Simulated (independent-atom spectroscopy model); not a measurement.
Simulated microprobe data: single-scattering Monte Carlo (8000 tracks, Dirac elastic cross sections, Joy-Luo stopping), k-ratios against notional pure-element standards, absorption on the way out, no fluorescence or Coster-Kronig feeding. H to Be give no line.

Q: At 20 keV and take-off angle 40° a compound of density 9.255 g/cm³ gives the k-ratios Sm Lα 0.532, Bi Mα 0.360. It holds only these elements. What is its simplest formula?

A: The composition follows by iterating the matrix correction: Sm₅Bi₃, with mass fractions Sm 54.5 %, Bi 45.5 %. The matrix corrections, mass fraction over k-ratio, are Sm 1.02, Bi 1.26; the escaping fractions of the generated X-rays are Sm 0.87, Bi 0.57.

Run: 0.95 s of CPU time on 1 thread of Intel(R) Xeon(R) Processor @ 2.60GHz (shared host), peak memory 0.87 GiB. The time includes the standards where they had not yet been cached.
